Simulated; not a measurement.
**zincblende-structured AcC**

Method: PBE with spin–orbit coupling; two-component spinors; PAW, 600 eV, 10×10×10 k-mesh, Gaussian smearing of 0.05 eV; PAW files: the program's generated set soft_2.

```
Ac C
1.0
     0.00000    2.99935    2.99935
     2.99935    0.00000    2.99935
     2.99935    2.99935    0.00000
Ac C
1 1
Direct
  0.00000 0.00000 0.00000
  0.25000 0.25000 0.25000
```

This is a trial structure made by placing the elements on a prototype's sites, so it needn't be the stable form.

The run above is the reference. The same cell was run again with other input settings; several of them aren't fit for production, so the rows show the settings' effect and aren't properties of the material.

```tsv
keys changed	outcome	ΔE (meV/atom)	P (GPa)	gap on the mesh (eV)	cell moment (μB)	largest force component (eV/Å)	SCF iterations	rough core-seconds	new warnings
none (reference)	converged	0.0	0.0	metal	0.00 (no moment typed)	0.000	–	–	–
basis.ecutwfc: 600 → "22.0 Ry"; scf.n_extra_bands: 32; scf.mixing.algorithm: "msr1"; scf.mixing.beta: 0.9	converged	2050.2	-0.3	metal	0.00 (no moment typed)	0.000	8	18	cutoff below recommended
scf.eigensolver.kind: "davidson"; basis.ecutwfc: 600 → "800 eV"	converged	-0.5	0.0	metal	0.00 (no moment typed)	0.000	10	80	–
scf.mixing.preconditioner: "resta"; kpoints.mp_grid.grid: [10, 10, 10] → [5, 5, 5]; scf.mixing.algorithm: "anderson"; scf.mixing.beta: 0.1	converged	-5.9	-0.2	metal	0.00 (no moment typed)	0.000	12	12	–
scf.mixing.algorithm: "msr1"; scf.mixing.beta: 0.05; scf.mixing.ndim: 2	converged	0.0	0.0	metal	0.00 (no moment typed)	0.000	15	50	–
scf.initial_density.chi_scale: 0.1	converged	0.0	0.0	metal	0.00 (no moment typed)	0.000	9	40	–
```

These changes also left energy (to 0.1 meV/atom), pressure, gap, moment and forces as in the reference: scf.initial_density.chi_scale: 0.1 | scf.algorithm: "direct_min"; scf.lower_state_search: "off"; scf.initial_density.chi_scale: 0.3.

ΔE is the energy with the smearing extrapolated to zero. It is left out where the change alters the Hamiltonian or the spin treatment. The varied runs start from atomic densities (corrected by the program's trained start where that serves), with the default search for lower states unless a row changes it.

What happens with these changes: basis.ecutwfc: 600 → "450 eV"?

outcome converged, ΔE (meV/atom) 5.2, P (GPa) 0.0, gap on the mesh (eV) metal, cell moment (μB) 0.00 (no moment typed), largest force component (eV/Å) 0.000, SCF iterations 9, rough core-seconds 25, new warnings cutoff below recommended.

Changing scf.initial_density.chi_scale only steers the path to self-consistency, so the energy stays within 0.5 meV/atom.

Hardware used for the timed runs behind this: 4 threads of Arm Neoverse V1. The hosts were shared with other jobs. The program was a development build.
